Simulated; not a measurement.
The cell whose phonons are given is a generated cell of SnSe: the first start was made by placing the elements on the sites of a structure type, and the end was not matched to a known phase here, so it may be hypothetical. Known forms of SnSe include space group No. 62.

Phonons of a relaxed structure of SnSe by density-functional perturbation theory (low response-accuracy setting, no LO–TO term) at Γ and zone-boundary points with q components 0 or ½ of the primitive reciprocal vectors. All values below come from PBEsol (plane waves to 420 eV, PAW, scalar-relativistic). Γ-centred k-mesh 6×6×2, Fermi–Dirac smearing 0.05 eV. The values are rounded to 5 cm⁻¹; in metals and narrow-gap cells they move by 10 % and more with mesh and smearing.

```
CELL_PARAMETERS angstrom
      5.02231     0.00000     0.00000
     -2.51116     4.34945     0.00000
      0.00000     0.00000    11.76912
ATOMIC_POSITIONS crystal
  Sn 0.00000 0.00000 0.02681
  Sn 0.00000 0.00000 0.52681
  Sn 0.66667 0.33333 0.77509
  Sn 0.33333 0.66667 0.27509
  Se 0.00000 0.00000 0.78493
  Se 0.00000 0.00000 0.28493
  Se 0.66667 0.33333 0.53879
  Se 0.33333 0.66667 0.03879
```

Space group P6₃mc (No. 186).

Task: Are there soft modes? Where, and how strong?

Result: Weak imaginary modes at M (½, 0, 0) (30i cm⁻¹), L (½, 0, ½) (30i cm⁻¹); so soft a mode may come from the coarse k-mesh, and no lower structure confirms it here.

Task: Give the phonon wavenumbers.

Result: 
```
q                                                                             wavenumbers (cm⁻¹; i marks imaginary)
-----------  ------------------------------------------------------------------------------------------------------
Γ                   0 (×3), 15 (×2), 30 (×2), 35 (×2), 45, 70, 95, 100, 120 (×2), 125 (×2), 130 (×4), 140, 155, 165
M (½, 0, 0)     30i, 20i, 15, 35, 40, 45, 55, 75, 85 (×2), 90 (×3), 95, 100 (×3), 110, 115, 125, 130, 145, 150, 160
A (0, 0, ½)                              10 (×4), 35 (×4), 40 (×2), 85 (×2), 125 (×4), 130 (×4), 145 (×2), 165 (×2)
L (½, 0, ½)  30i (×2), 35 (×2), 40 (×2), 65 (×2), 85 (×2), 90 (×2), 95 (×2), 100 (×2), 110 (×2), 120 (×2), 150 (×4)
```

No spin polarisation in the result.
